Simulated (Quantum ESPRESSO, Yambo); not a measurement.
## GaAlN2: DFT and GW levels

```
CELL_PARAMETERS angstrom
      3.14297     0.00000     0.00000
      0.00000     3.14297     0.00000
      0.00000     0.00000     4.42389
ATOMIC_POSITIONS crystal
  N  0.50000 0.00000 0.73955
  N  0.00000 0.50000 0.26045
  Al 0.50000 0.50000 0.50000
  Ga 0.00000 0.00000 0.00000
```

Cell and atoms were relaxed with PBEsol from Materials Project entry mp-1008556, within its symmetry.

Starting point: norm-conserving PBE (stringent potentials; Quantum ESPRESSO, 114 Ry, no spin-orbit coupling). G0W0 in Yambo: 4×4×4 Γ-centred k mesh, bands 5 to 197 and a 15 Ry block in the screening, 197 bands in G with the Bruneval-Gonze terminator, plasmon pole fitted at 27.2 eV.

| Quantity | Value |
|---|---|
| PBE gap along the band path | 2.85 eV |
| PBE gap between the mesh's edge points (Γ → Γ) | 2.85 eV |
| G0W0 gap between the same points | 4.07 eV |

```json
[
 {"k point": "Γ", "band": "VB", "E PBE (eV)": "0.00", "E QP (eV)": "-0.75", "shift (eV)": "-0.75", "Z": "0.79"},
 {"k point": "Γ", "band": "CB", "E PBE (eV)": "2.85", "E QP (eV)": "3.31", "shift (eV)": "0.46", "Z": "0.82"},
 {"k point": "R", "band": "VB", "E PBE (eV)": "-0.56", "E QP (eV)": "-1.35", "shift (eV)": "-0.79", "Z": "0.79"},
 {"k point": "R", "band": "CB", "E PBE (eV)": "5.24", "E QP (eV)": "5.88", "shift (eV)": "0.64", "Z": "0.82"},
 {"k point": "M", "band": "VB", "E PBE (eV)": "-2.24", "E QP (eV)": "-3.26", "shift (eV)": "-1.02", "Z": "0.79"},
 {"k point": "M", "band": "CB", "E PBE (eV)": "3.35", "E QP (eV)": "3.62", "shift (eV)": "0.27", "Z": "0.84"},
 {"k point": "A", "band": "VB", "E PBE (eV)": "-3.20", "E QP (eV)": "-4.31", "shift (eV)": "-1.11", "Z": "0.79"},
 {"k point": "A", "band": "CB", "E PBE (eV)": "6.20", "E QP (eV)": "6.81", "shift (eV)": "0.61", "Z": "0.82"}
]
```

Energies count from the PBE valence-band maximum.

Nearest settings tried, and what they do to the gap: 107 bands in G: +14 meV; 107 bands in W, 107 bands in G: +7 meV; 9 Ry block (129 vectors against 303): -73 meV. Not varied: mesh. So the settings aren't converged at that level.

Spin-orbit splittings are left out.

The structure is a Materials Project entry; no match was found in the copy of COD used, and its stability was not checked.
